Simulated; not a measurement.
A starting guess for Nb$_{3}$Si:

```xyz
4
Lattice="0.0000 3.4712 3.4712 3.4712 0.0000 3.4712 3.4712 3.4712 0.0000" Properties=species:S:1:pos:R:3 pbc="T T T"
Si     0.0000     0.0000     0.0000
Nb     3.4712     3.4712     3.4712
Nb     1.7356     1.7356     1.7356
Nb     5.2068     5.2068     5.2068
```

Task: What pressure does PBE in a plane-wave PAW code find here?

Result: -24.8 GPa.

Task: Cell and atoms are relaxed under the start's symmetry. What changes?

Result: The volume shrinks by 19.8 % and the energy changes by -389 meV/atom; space group Fm-3m. Structure at the end of this first relaxation, on a coarse k-mesh:
```xyz
4
Lattice="0.0000 3.2249 3.2249 3.2249 0.0000 3.2249 3.2249 3.2249 0.0000" Properties=species:S:1:pos:R:3 pbc="T T T"
Si     0.0000     0.0000     0.0000
Nb     3.2249     3.2249     3.2249
Nb     1.6124     1.6124     1.6124
Nb     4.8373     4.8373     4.8373
```

A made-up cell: these elements were put on the sites of a structure type; neither database checked (COD, Materials Project) lists it. COD files the formula under space group No. 86, 221, so this cell is another polymorph or a model. Whether it is the stable phase at ambient conditions was not checked. Symmetry was held in the PBE relaxation; whether a distortion lowers the energy is not shown. The run is not spin-polarised.

Potentials: the later of the program's two PAW sets.
